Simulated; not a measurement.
BN (P6_3mc), relaxed with LDA (plane waves, PAW): a = 2.5288 Å, b = 2.5288 Å, c = 12.4432 Å, α = 90.00°, β = 90.00°, γ = 120.00°.

```
Item                                  Value
------------------------------------  -----
gap (eV)                               5.14
ΔH_f (eV/atom)                        -1.52
B₀ by P(V) fit (GPa)                    402
K_Hill (GPa)                            402
G_Hill (GPa)                            404
ε∞                                     4.58
ε0                                     6.72
highest Γ mode, no LO–TO term (cm⁻¹)   1282
electron conductivity mass (mₑ)        0.65
Θ_D (K)                                1930
```

Q: The same phase is relaxed and computed with PBEsol in the same code. What are the cell and these values now?

A: a = b = 2.5466 Å, c = 12.5297 Å, α = β = 90.00°, γ = 120.00°.

- gap (eV): 5.04
- ΔH_f (eV/atom): -1.34
- B₀ by P(V) fit (GPa): 385
- K_Hill (GPa): 386
- G_Hill (GPa): 389
- ε∞: 4.65
- ε0: 6.89
- highest Γ mode, no LO–TO term (cm⁻¹): 1262
- electron conductivity mass (mₑ): 0.65
- Θ_D (K): 1900

Not the usual ambient phase: BN, P6_3mc (Pearson symbol hP12). All cells were relaxed under the symmetry of their starts (and spin orders); stability against distortions was not tested throughout.

Potentials: the later of the program's two PAW sets.

The program is a plane-wave DFT code.

Formation energies count from the lowest solids of the elements computed at the same level, not from gases.
